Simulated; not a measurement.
**RuS2: do the settings matter for the field gradients?**

This input was run with an electronic-structure code:

```yaml
crystal:
  lattice:
    - [5.57, 0.0, 0.0]
    - [0.0, 5.57, 0.0]
    - [0.0, 0.0, 5.57]
  atoms:
    - { symbol: Ru, position: [0.0, 0.0, 0.0], spin: 2.0 }
    - { symbol: Ru, position: [0.5, 0.0, 0.5], spin: 2.0 }
    - { symbol: Ru, position: [0.5, 0.5, 0.0], spin: 2.0 }
    - { symbol: Ru, position: [0.0, 0.5, 0.5], spin: 2.0 }
    - { symbol: S, position: [0.625, 0.625, 0.625] }
    - { symbol: S, position: [0.875, 0.375, 0.125] }
    - { symbol: S, position: [0.125, 0.875, 0.375] }
    - { symbol: S, position: [0.375, 0.125, 0.875] }
    - { symbol: S, position: [0.375, 0.375, 0.375] }
    - { symbol: S, position: [0.125, 0.625, 0.875] }
    - { symbol: S, position: [0.875, 0.125, 0.625] }
    - { symbol: S, position: [0.625, 0.875, 0.125] }
magnetization:
  spin_polarized: true
kpoints:
  mp_grid: { grid: [1, 1, 1] }
scf:
  occupations: { method: fermi_dirac, width: 0.05 }
  max_iter: 75
hamiltonian:
  xc: pbe
  pseudopotentials: { kind: paw }
output:
  forces: true
  stress: true
  populations: true
  efg:
    quadrupole_moments_barn: { Ru: 0.079, S: -0.0694 }
    contact_densities: true
```

```sh
dft run input.yaml --threads 1 --pin off --max-ram 3072MiB --backend cpu --events-out ev --progress --plain --runs-dir out
```

It converged. Of its output the block on the nuclei alone is shown, without the SCF iterations, energies, forces and stress (one atom of each set):

```
--- PAW observables at the nuclei: V_zz in 10²¹ V/m², potentials from the cell's mean, atoms counted from 1 ---
  atom   1  Ru V_zz =    -3.430051   η = 0.0000   by run symmetry: allowed   C_q = -6.5521 MHz
            electrostatic potential = -6796.333701 V   contact ρ = 719486.365028 e/Å³   contact ρ_s (e/Å³): all electrons -0.765651, valence +1.200959
  atom   5  S  V_zz =   +12.786722   η = 0.0000   by run symmetry: allowed   C_q = -21.4572 MHz
            electrostatic potential = -1638.766913 V   contact ρ = 19770.708653 e/Å³   contact ρ_s (e/Å³): all electrons +0.428010, valence +0.427963
```

Q: Can these gradients be trusted, and how do they compare with a run on standard settings?

A: No. Against the standard input the change is `kpoints.mp_grid.grid`: [6, 6, 6] → [1, 1, 1]; `scf.max_iter`: not typed → 75. A site carries the number of its first atom; V_zz in 10²¹ V/m².

```csv
site,V_zz standard,η standard,V_zz here,η here
Ru,-6.36,0.00,-3.43,0.00
S,11.77,0.00,12.79,0.00
```

The largest change of V_zz is on Ru, from -6.36 to -3.43. In per cent, |V_zz| changes by -46 on Ru, +9 on S (all sites that start above 2). At these positions the changed run has forces up to 3.5 eV/Å, so its atoms aren't at their own equilibrium. Its pressure is 4 GPa, against 10 GPa in the reference run. The absolute magnetisation of the cell goes from 0.0 to 2.2 μB. SCF iterations: 10 and 10. New warnings: stability check not made. The changed input holds the Γ point alone as its k-mesh, so its numbers aren't properties of the crystal.

On the reference run: At this cell the PBE pressure is 10 GPa, so with PBE the cell would grow if it were relaxed. The entry's cell may itself be off. The largest force is 1.2 eV/Å, so the atoms aren't at the calculated equilibrium and relaxing them would move these values. The run finds no gap above 0.1 eV (a metal, or nearly one), so the gradients can move by 10 % or more with the k-mesh. Without spin–orbit coupling (the program notes it for Ru) the gradients can shift by some per cent, and by up to a factor of two, as the program warns. With these PAW files V_zz is typically within 2 to 3 % of all-electron values, but misses above 10 % occur on Ru. Semilocal functionals make gaps too small and can close them, so the real compound need not be a metal. The start moments die out, and the run ends without spin.

Cost: of two timed runs behind this (inputs of 12 atoms), the shorter took 5.2 s of wall time and the longer 70 s, on one thread of Arm Neoverse V2. The hosts were shared with other jobs. The program was a development build.
